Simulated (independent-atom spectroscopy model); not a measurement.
## Angle-resolved photoemission from 2.7 nm GaP on Al₂O₃

Model calculation of the angle-resolved photoelectron peak ratio of a uniform film on a substrate, with effective attenuation lengths from TPP-2M inelastic mean free paths (nominal band gaps) corrected for elastic scattering by the single-scattering albedo, Dirac-Hartree-Slater cross sections, magic-angle geometry in the dipole approximation. Angles are from the surface normal. Film GaP (3.87 g/cm³) on Al₂O₃ (3.95 g/cm³), photon energy 1486.7 eV, peaks Ga 2p3/2 (film) and O 1s (substrate).

Attenuation lengths: 0.876 nm for the film peak in the film, 1.88 nm for the substrate peak in the film and 2.06 nm in the substrate.

The ratio is R = R∞·[1 − exp(−d/(L_f cos θ))]/exp(−d/(L_s cos θ)), with L_f and L_s the first two lengths and R∞ = 1.030 the ratio of the bulk signals, which holds the third.

| emission angle (°) | film/substrate ratio |
| --- | --- |
| 0 | 4.14 |
| 10 | 4.25 |
| 20 | 4.58 |
| 30 | 5.27 |
| 40 | 6.62 |
| 45 | 7.78 |
| 50 | 9.58 |
| 55 | 12.6 |
